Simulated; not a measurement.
## Polymorphs and borrowed structures of Rb2PdBr6

Rb2PdBr6 was placed in 6 structures, taken from a database of computed structures, borrowed from other compounds or built from prototypes, and relaxed with PBEsol and then r2SCAN+rVV10 in a PAW code, symmetry kept. Energies are static, from a final single point; gaps are the least over its mesh and special points. Computed values for non-magnetic cells; some structures come from databases, others from prototypes and may be hypothetical.

| start | ends in | volume (Å³/atom) | energy, r2SCAN+rVV10 (meV/atom) | gap, r2SCAN+rVV10 (eV) | shaken (PBEsol) |
| --- | --- | --- | --- | --- | --- |
| database cell Fm-3m (9 atoms) | Fm-3m | 30.41 | 0 | 0.57 | not tested |
| Ba2SrI6 type (No. 189) | P-62m | 31.60 | 344 | 0.32 | not tested |
| Li2ZrF6 type (No. 162) | P-31m | 36.33 | 204 | 1.10 | not tested |
| K2ReF6 type (No. 164) | P-3m1 | 31.16 | 54 | 0.78 | not tested |
| V2ZnO6 type (No. 5) | C2/m | 32.23 | 184 | 0.62 | not tested |
| K2TiF6 type (No. 164) | P-3m1 | 31.12 | 54 | 0.77 | not tested |

Energies count from the lowest cell; the last column tells what a randomly displaced small cell does when relaxed without symmetry, which tests only the distortions that fit it.

Of the symmetric cells the lowest is the one started from database cell Fm-3m (9 atoms), which ends in Fm-3m (No. 225), 54 meV an atom below the next (K2ReF6 type (No. 164)). Other structures, not tried here, could lie lower.

The start from K2TiF6 type (No. 164) relaxes into the same structure as K2ReF6 type (No. 164).

The cells in order of energy (the first three):
- database cell Fm-3m (9 atoms): Fm-3m, 30.41 Å³ an atom. Rb is surrounded by 12 Br at 3.65 Å; Pd is surrounded by 6 Br at 2.48 Å; Br is surrounded by 1 Pd at 2.48 Å and 4 Rb at 3.65 Å.
- K2ReF6 type (No. 164): P-3m1, 31.16 Å³ an atom. Around Rb lie 12 Br at 3.57–3.98 Å; around Pd lie 6 Br at 2.49 Å; around Br lie 1 Pd at 2.49 Å and 4 Rb at 3.57–3.98 Å.
- V2ZnO6 type (No. 5): C2/m, 32.23 Å³ an atom. Rb is surrounded by 7 Br at 3.33–3.90 Å; Pd is surrounded by 6 Br at 2.46–2.59 Å; Br is surrounded by 2 Br at 3.15 Å and 3 Rb at 3.33–3.45 Å; Br is surrounded by 1 Pd at 2.46 Å and 3 Rb at 3.46–3.58 Å; Br is surrounded by 2 Pd at 2.59 Å and 2 Br at 3.15 Å and 1 Rb at 3.90 Å.

The lowest symmetric cell:
```yaml
crystal:
  lattice:
    - [0.00000, 5.15345, 5.15345]
    - [5.15345, 0.00000, 5.15345]
    - [5.15345, 5.15345, 0.00000]
  atoms:
    - { symbol: Rb, position: [0.75000, 0.75000, 0.75000] }
    - { symbol: Rb, position: [0.25000, 0.25000, 0.25000] }
    - { symbol: Pd, position: [0.00000, 0.00000, 0.00000] }
    - { symbol: Br, position: [0.24101, 0.24101, 0.75899] }
    - { symbol: Br, position: [0.24101, 0.75899, 0.75899] }
    - { symbol: Br, position: [0.75899, 0.24101, 0.24101] }
    - { symbol: Br, position: [0.24101, 0.75899, 0.24101] }
    - { symbol: Br, position: [0.75899, 0.24101, 0.75899] }
    - { symbol: Br, position: [0.75899, 0.75899, 0.24101] }
```

The runs are scalar-relativistic, without spin-orbit coupling.

Wall-clock times with 9 atoms in the input: r2SCAN+rVV10 single point (6 runs), 20 to 62 s each; PBEsol relaxation (6 runs), 19 s to 2.6 min each; r2SCAN+rVV10 relaxation (6 runs), 76 s to 4.7 min each. They ran on 4 threads of various AMD EPYC, Arm Neoverse and Intel Xeon processors. Launch command: `dft run input.yaml --threads 4 --pin off --max-ram 4608MiB --backend cpu --events-out ev --progress --plain --runs-dir out`. This isn't a like-for-like benchmark. The hosts were shared, and the program was a development build.
